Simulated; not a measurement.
A starting guess for Al:

```xyz
1
Lattice="0.0000 2.0250 2.0250 2.0250 0.0000 2.0250 2.0250 2.0250 0.0000" Properties=species:S:1:pos:R:3 pbc="T T T"
Al     0.0000     0.0000     0.0000
```

What pressure does LDA (plane waves, PAW) find here?

-3.9 GPa.

Cell and atoms are relaxed under the start's symmetry. What changes?

The volume shrinks by 5.1 % and the energy changes by -11 meV/atom; space group Fm-3m. Structure at the end of this first relaxation, on a 14×14×14 k-mesh:
```xyz
1
Lattice="0.0000 1.9898 1.9898 1.9898 0.0000 1.9898 1.9898 1.9898 0.0000" Properties=species:S:1:pos:R:3 pbc="T T T"
Al     0.0000     0.0000     0.0000
```

Symmetry was held in the LDA relaxation.

Potentials: the earlier of the program's two PAW sets. The files were generated under PBE; for other functionals the program regenerates the frozen cores, and for LDA and PBEsol the local potential too.
